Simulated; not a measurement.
Problem. Each is relaxed and computed with LDA (plane waves, PAW). Which is the only metal?
(A) InAs, zinc blende
(B) GaAs, wurtzite
(C) InP, wurtzite
(D) AsSe, P2_1/c (Pearson symbol mP32)

Solution. A, InAs, zinc blende. InAs: metal (a failure of LDA, which closes the gap: real InAs is a narrow-gap semiconductor); InP: gap 0.64 eV (direct); AsSe: gap 0.60 eV (indirect); GaAs: gap 0.50 eV (direct). Not the usual ambient phase: InP, wurtzite; GaAs, wurtzite. Standing as an ambient phase not checked: AsSe, P2_1/c (Pearson symbol mP32). Weakly bound layers, chains or molecules computed without a dispersion correction, so cells and soft constants are ill determined: AsSe, P2_1/c (Pearson symbol mP32). All cells were relaxed under the symmetry of their starts (and spin orders); stability against distortions was not tested throughout. Scalar-relativistic: spin–orbit coupling is off unless named, which matters more the heavier the elements.

Potentials: the later of the program's two PAW sets.
